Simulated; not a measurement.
Relaxed candidate structures of GePd:

**A**
```
CELL_PARAMETERS angstrom
      3.50476     0.00000     0.00000
     -1.75238     3.03521     0.00000
      0.00000     0.00000    12.76771
ATOMIC_POSITIONS crystal
  Pd 0.33333 0.66667 0.13426
  Pd 0.66667 0.33333 0.63426
  Pd 0.66667 0.33333 0.86574
  Pd 0.33333 0.66667 0.36574
  Ge 0.00000 0.00000 0.00000
  Ge 0.00000 0.00000 0.50000
  Ge 0.33333 0.66667 0.75000
  Ge 0.66667 0.33333 0.25000
```

**B**
```cif
data_GePd
_chemical_formula_sum 'Ge1 Pd1'
_space_group_name_H-M_alt 'P 1'
_space_group_IT_number 1
_cell_length_a 3.65296
_cell_length_b 3.65296
_cell_length_c 3.65296
_cell_angle_alpha 60.000
_cell_angle_beta 60.000
_cell_angle_gamma 60.000
loop_
_space_group_symop_operation_xyz
  'x, y, z'
loop_
_atom_site_label
_atom_site_type_symbol
_atom_site_fract_x
_atom_site_fract_y
_atom_site_fract_z
_atom_site_occupancy
Ge1 Ge 0.00000 0.00000 0.00000 1
Pd1 Pd 0.50000 0.50000 0.50000 1
```

**C**
```cif
data_Ge2Pd2
_chemical_formula_sum 'Pd2 Ge2'
_space_group_name_H-M_alt 'P 1'
_space_group_IT_number 1
_cell_length_a 3.69335
_cell_length_b 3.69334
_cell_length_c 5.70266
_cell_angle_alpha 90.000
_cell_angle_beta 90.000
_cell_angle_gamma 120.000
loop_
_space_group_symop_operation_xyz
  'x, y, z'
loop_
_atom_site_label
_atom_site_type_symbol
_atom_site_fract_x
_atom_site_fract_y
_atom_site_fract_z
_atom_site_occupancy
Pd1 Pd 0.00000 0.00000 0.00000 1
Pd2 Pd 0.00000 0.00000 0.50000 1
Ge1 Ge 0.33333 0.66667 0.25000 1
Ge2 Ge 0.66667 0.33333 0.75000 1
```

**D**
```cif
data_Ge2Pd2
_chemical_formula_sum 'Ge2 Pd2'
_space_group_name_H-M_alt 'P 1'
_space_group_IT_number 1
_cell_length_a 4.63406
_cell_length_b 4.83692
_cell_length_c 5.09879
_cell_angle_alpha 90.000
_cell_angle_beta 90.000
_cell_angle_gamma 90.000
loop_
_space_group_symop_operation_xyz
  'x, y, z'
loop_
_atom_site_label
_atom_site_type_symbol
_atom_site_fract_x
_atom_site_fract_y
_atom_site_fract_z
_atom_site_occupancy
Ge1 Ge 0.00000 0.50000 0.00000 1
Ge2 Ge 0.00000 0.00000 0.00000 1
Pd1 Pd 0.50000 0.50000 0.50000 1
Pd2 Pd 0.50000 0.50000 0.00000 1
```

**E**
```cif
data_Ge3Pd3
_chemical_formula_sum 'Pd3 Ge3'
_space_group_name_H-M_alt 'P 1'
_space_group_IT_number 1
_cell_length_a 5.53999
_cell_length_b 5.53999
_cell_length_c 3.99675
_cell_angle_alpha 90.000
_cell_angle_beta 90.000
_cell_angle_gamma 120.000
loop_
_space_group_symop_operation_xyz
  'x, y, z'
loop_
_atom_site_label
_atom_site_type_symbol
_atom_site_fract_x
_atom_site_fract_y
_atom_site_fract_z
_atom_site_occupancy
Pd1 Pd 0.50000 0.00000 0.00000 1
Pd2 Pd 0.50000 0.50000 0.00000 1
Pd3 Pd 0.00000 0.50000 0.00000 1
Ge1 Ge 0.00000 0.00000 0.00000 1
Ge2 Ge 0.33333 0.66667 0.50000 1
Ge3 Ge 0.66667 0.33333 0.50000 1
```

**F**
```xyz
8
Lattice="5.7747 0.0000 0.0000 0.0000 3.5628 0.0000 0.0000 0.0000 6.2752" Properties=species:S:1:pos:R:3 pbc="T T T"
Pd     0.0189     0.8907     1.1994
Pd     2.9063     0.8907     1.9382
Pd     5.7557     2.6721     5.0758
Pd     2.8684     2.6721     4.3370
Ge     1.0716     0.8907     3.6271
Ge     3.9589     0.8907     5.7857
Ge     4.7031     2.6721     2.6481
Ge     1.8158     2.6721     0.4895
```

Problem. Rank these by energy per atom (lowest first), as r2SCAN (plane waves to 500 eV, PAW, scalar-relativistic) gives it.

Solution. F (reference, the lowest of the structures calculated here), C (+0.10 eV/atom), A (+0.23 eV/atom), E (+0.28 eV/atom), B (+0.37 eV/atom), D (+1.49 eV/atom)

Each run could gain symmetry but not lose that of its start, so entries can be saddle points. All of these are generated cells (placed on structure types, drawn at random, substituted or restacked) that were not matched to a known phase here. F has the orthorhombic MnP structure type (Pnma), which is that of real PdGe. Energies are at zero temperature and pressure, without zero-point motion. The runs use different k-meshes, so differences are rounded accordingly. No spin polarisation in the result. A magnetic state may lie lower.
